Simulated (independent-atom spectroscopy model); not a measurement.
## X-ray reflectivity of Nb / Si

Model calculation of the specular X-ray reflectivity by Parratt recursion with Névot-Croce roughness and Henke factors; no beam divergence or background; θ is the grazing angle of incidence, not 2θ. Photon energy 17479.3 eV; layers from the top.

```
layer  density (g/cm³)  thickness (nm)  roughness of its top (nm)
   Nb             8.52            2.89                       0.46
   Si             2.33       substrate                       0.15
```

(θ (°), log₁₀ R): (0.100, -0.02), (0.150, -0.72), (0.200, -1.07), (0.250, -1.35), (0.300, -1.61), (0.350, -1.87), (0.400, -2.14), (0.450, -2.42), (0.500, -2.73), (0.550, -3.08), (0.600, -3.52), (0.650, -4.11), (0.700, -5.18), (0.750, -5.33), (0.800, -4.58), (0.850, -4.32), (0.900, -4.22), (0.950, -4.21), (1.000, -4.25), (1.050, -4.33), (1.100, -4.46), (1.150, -4.62), (1.200, -4.81), (1.250, -5.02), (1.300, -5.25), (1.350, -5.44), (1.400, -5.55), (1.450, -5.58), (1.500, -5.58), (1.550, -5.57), (1.600, -5.57), (1.650, -5.60), (1.700, -5.65), (1.750, -5.72), (1.800, -5.79), (1.850, -5.88), (1.900, -5.97), (1.950, -6.05), (2.000, -6.13), (2.050, -6.20)

The reflectivity stays below one half from 0.15° on. Away from its ends the grid shows 1 minimum deeper than 0.02 in log₁₀ R, and log₁₀ R is -6.2 at 2.05°.
